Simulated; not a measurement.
Total density of states per atom from plane-wave PAW r²SCAN+D4, in 0.25 eV bins, energy from the valence-band maximum (the window opens at about -8 eV and can cut through a peak there; deeper states are not shown):

```
E (eV) | states/eV/atom
    -7.90 | ####### 0.66
    -7.65 | ############################## 2.90
    -7.40 | #### 0.43
    -7.15 |  0.00
    -6.90 |  0.00
    -6.65 |  0.00
    -6.40 |  0.00
    -6.15 |  0.00
    -5.90 |  0.00
    -5.65 |  0.00
    -5.40 |  0.00
    -5.15 |  0.00
    -4.90 |  0.00
    -4.65 |  0.00
    -4.40 |  0.00
    -4.15 |  0.00
    -3.90 |  0.00
    -3.65 | ############# 1.30
    -3.40 | ####### 0.65
    -3.15 | #### 0.41
    -2.90 | ### 0.32
    -2.65 | ### 0.25
    -2.40 | ## 0.21
    -2.15 | #### 0.40
    -1.90 | ##### 0.53
    -1.65 | ###### 0.61
    -1.40 | ######### 0.84
    -1.15 | ########## 0.97
    -0.90 | ############# 1.24
    -0.65 | ############ 1.20
    -0.40 | ################### 1.84
    -0.15 | ############# 1.21
     0.10 |  0.01
     0.35 |  0.00
     0.60 |  0.00
     0.85 |  0.00
     1.10 |  0.00
     1.35 |  0.00
     1.60 |  0.00
     1.85 |  0.03
     2.10 | # 0.08
     2.35 | # 0.10
     2.60 | # 0.12
     2.85 | ## 0.19
     3.10 | ######### 0.85
     3.35 | ############ 1.12
     3.60 | ################ 1.52
     3.85 |  0.00
     4.10 | #### 0.43
     4.35 | ###### 0.62
     4.60 | ######### 0.82
     4.85 | ################# 1.60
     5.10 | ## 0.23
```

### Question
Which compound is it?
(A) Bi2NiTe4, MnBi2Te4-type layer
(B) VSb2Te4, MnBi2Te4-type layer
(C) CdTe, buckled honeycomb layer
(D) BaTe, square layer

### Answer
C, CdTe, buckled honeycomb layer

The peak at the lower edge is only the top of the Cd 4d states; most of them lie just below the window.

Space group P3m1 (buckled honeycomb). The layer was typed in or built on a layer type; whether it exists free-standing was not checked. The cell was relaxed with r²SCAN+D4 under the symmetry of its start; its stability against distortions is not shown here. Scalar-relativistic: spin–orbit coupling is off unless named, which matters more the heavier the elements.

Potentials: the later of the program's two PAW sets.
